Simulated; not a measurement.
HgTe:
```
CELL_PARAMETERS angstrom
      4.67542     0.00000     0.00000
     -2.33771     4.04903     0.00000
      0.00000     0.00000    10.38681
ATOMIC_POSITIONS crystal
  Hg 0.30858 0.30858 0.00000
  Hg 0.69142 0.00000 0.33333
  Hg 0.00000 0.69142 0.66667
  Te 0.48900 0.48900 0.50000
  Te 0.51100 0.00000 0.83333
  Te 0.00000 0.51100 0.16667
```

Relaxed with r²SCAN.

Question: Give charges and volumes of the independent atoms from Bader basins, DFT-r²SCAN with PAW potentials.

Answer: 

| atom | Bader charge (e) | Bader volume (Å³) |
|---|---|---|
| Hg1 | +0.17 | 28.6 |
| Te4 | -0.17 | 36.9 |

Space group P3_121. The workflow started from a Materials Project entry (that database holds measured and hypothetical structures alike); the Crystallography Open Database copy checked does not list it. It is not the phase usual at ambient conditions (space group No. 216). Symmetry was held in the r²SCAN relaxation; whether a distortion lowers the energy is not shown. Spin–orbit coupling is left out wherever it is not named.

Potentials: the later of the program's two PAW sets.
